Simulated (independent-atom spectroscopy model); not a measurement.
# X-ray reflectivity of WSe₂ / Si

Model calculation of the specular X-ray reflectivity by Parratt recursion with Névot-Croce roughness and Henke factors; no beam divergence or background; θ is the grazing angle of incidence, not 2θ. Photon energy 8047.8 eV; layers from the top.

| layer | density (g/cm³) | thickness (nm) | roughness of its top (nm) |
| --- | --- | --- | --- |
| WSe₂ | 8.68 | 1.64 | 0.55 |
| Si | 2.33 | substrate | 0.15 |

(θ (°), log₁₀ R): (0.100, -0.02), (0.150, -0.03), (0.200, -0.06), (0.250, -0.64), (0.300, -1.02), (0.350, -1.25), (0.400, -1.43), (0.450, -1.58), (0.500, -1.71), (0.550, -1.83), (0.600, -1.93), (0.650, -2.03), (0.700, -2.13), (0.750, -2.22), (0.800, -2.30), (0.850, -2.39), (0.900, -2.47), (0.950, -2.55), (1.000, -2.63), (1.050, -2.71), (1.100, -2.79), (1.150, -2.87), (1.200, -2.95), (1.250, -3.03), (1.300, -3.11), (1.350, -3.20), (1.400, -3.28), (1.450, -3.36), (1.500, -3.45), (1.550, -3.53), (1.600, -3.62), (1.650, -3.71), (1.700, -3.80), (1.750, -3.89), (1.800, -3.98), (1.850, -4.08), (1.900, -4.17), (1.950, -4.27), (2.000, -4.37), (2.050, -4.46), (2.100, -4.56), (2.150, -4.65), (2.200, -4.74), (2.250, -4.83), (2.300, -4.91), (2.350, -4.98), (2.400, -5.05), (2.450, -5.11), (2.500, -5.16), (2.550, -5.20)

The reflectivity stays below one half from 0.25° on. Away from its ends the grid shows no minima deeper than 0.02 in log₁₀ R, and log₁₀ R is -5.2 at 2.55°.
